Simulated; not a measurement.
**Sn$_{2}$SeS (P2_1/m) at 2 levels of theory**

One geometry, relaxed with PBE; plane waves with PAW potentials, scalar-relativistic. No spin polarisation. Gaps are the least over mesh and band path; pressure is positive in compression.

```cif
data_structure
_symmetry_space_group_name_H-M 'P 1'
_symmetry_Int_Tables_number 1
_cell_length_a 4.5503
_cell_length_b 4.1118
_cell_length_c 11.5618
_cell_angle_alpha 90.000
_cell_angle_beta 90.308
_cell_angle_gamma 90.000
_cell_volume 216.31
loop_
_atom_site_label
_atom_site_type_symbol
_atom_site_fract_x
_atom_site_fract_y
_atom_site_fract_z
_atom_site_occupancy
Sn1 Sn 0.64282 0.25000 0.61346 1
Sn2 Sn 0.11093 0.75000 0.87164 1
Sn3 Sn 0.88907 0.25000 0.12836 1
Sn4 Sn 0.35718 0.75000 0.38654 1
Se1 Se 0.47348 0.75000 0.14998 1
Se2 Se 0.52652 0.25000 0.85002 1
S1 S 0.98179 0.25000 0.35582 1
S2 S 0.01821 0.75000 0.64418 1
```

```csv
level,cutoff (eV),k mesh,gap (eV),pressure (GPa)
PBE,420,6×8×4,0.71,0.0
```

Task: What comes out on the same cell with r2SCAN?

Result:
```
 level  cutoff (eV)  k mesh  gap (eV)  pressure (GPa)
r2SCAN          500   6×8×4      0.93            -1.2
```

The cell holds layers, chains or molecules and no dispersion correction was added, so their binding is poorly described.

The structure comes from a generated guess; another structure or a mixture of phases may lie lower.

Wall times with 8 atoms in the input, where recorded: PBE cell relaxation, 27 s; PBE single point, 86 s; r2SCAN single point, 2.3 min. They ran on 4 threads of Arm Neoverse V1. Launch command: `dft run input.yaml --threads 4 --pin off --max-ram 8192MiB --backend cpu --events-out ev --progress --plain --runs-dir out`. This isn't a like-for-like benchmark. The hosts were shared, so the times are rough. The program was a development build.
